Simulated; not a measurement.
Starting cell, Cu$_{3}$Au (Cu3Au type):

```
Cu3Au
1.0
    7.56101     0.00000     0.00000
    3.78050     3.78050     0.00000
    0.00000     0.00000     3.78050
Cu Au
6 2
Cartesian
  7.56101   1.89025   1.89025
  3.78050   1.89025   1.89025
  1.89025   1.89025   0.00000
  5.67076   1.89025   0.00000
  1.89025   0.00000   1.89025
  5.67076   0.00000   1.89025
  0.00000   0.00000   0.00000
  3.78050   0.00000   0.00000
```

A phonon eigenvector at M = (0.5, 0.5, 0.0) is frozen into this cell: atom i moves by Q times the vector below, so Q is the largest atomic displacement, in Å. The cell is held. It is one choice among 2 degenerate patterns. (q is in reciprocal vectors of the primitive cell; the cell shown is doubled to hold the pattern.)

```tsv
atom	x	y	z
Cu3	0.000	1.000	0.000
Cu4	0.000	-1.000	0.000
Au7	-0.321	0.000	0.000
Au8	0.321	0.000	0.000
```

Atoms not listed stay in place.

Level of theory: PBE (plane waves to 420 eV, PAW, scalar-relativistic). k mesh 12×12×12 (Γ-centred), Fermi-Dirac smearing 0.05 eV. With partly filled bands, energies and forces of such displacements shift with the k mesh and the smearing. Cu3Au is run without spin polarisation. Cu3Au was relaxed with its symmetry unable to fall. Spin-orbit coupling is left out, though Au is heavy.

At one point of the scan the forces (eV/Å) are:

```csv
atom,Fx,Fy,Fz
Cu1,0.000,0.000,0.000
Cu2,0.000,0.000,0.000
Cu3,0.000,0.421,0.000
Cu4,0.000,-0.421,0.000
Cu5,0.000,0.000,0.000
Cu6,0.000,0.000,0.000
Au7,-0.421,0.000,0.000
Au8,0.421,0.000,0.000
```

Task: Which point is it?
(A) Q = -0.067 Å
(B) Q = -0.050 Å
(C) Q = -0.033 Å
(D) Q = -0.083 Å

Result: B, Q = -0.050 Å

(A displaced cell: forces are minus the slopes of the energy, force constants its curvatures, and phonons follow from these.)
